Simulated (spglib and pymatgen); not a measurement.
# TaP: a form to analyse

This cell was written in a non-standard basis with a shifted origin.

```
TaP
1.0
   -3.32500     3.32500     0.00000
   -1.66250     1.66250     5.70070
    0.00000     3.32500   -11.40139
P Ta
2 2
Direct
  0.96026   0.79046   0.85428
  0.21026   0.29046   0.35428
  0.62710   0.45678   0.35428
  0.37710   0.95678   0.85428
```

Question: Find the space group, the conventional cell and the occupied Wyckoff positions.

Answer: Tetragonal, point group 4mm, Pearson symbol tI8; the primitive cell holds 4 atoms. Sites, in one of the equivalent choices of origin:

Space group I4₁md (No. 109); a = b = 3.325 Å, c = 11.401 Å, α = β = γ = 90.00°

| atom | site | symmetry | x | y | z |
|---|---|---|---|---|---|
| Ta | 4a | 2mm. | 0.0000 | 0.0000 | 0.4996 |
| P | 4a | 2mm. | 0.0000 | 0.0000 | 0.9164 |

Structure: Materials Project mp-1067587, relaxed with DFT. (spglib and pymatgen; tolerance 0.01 Å.)
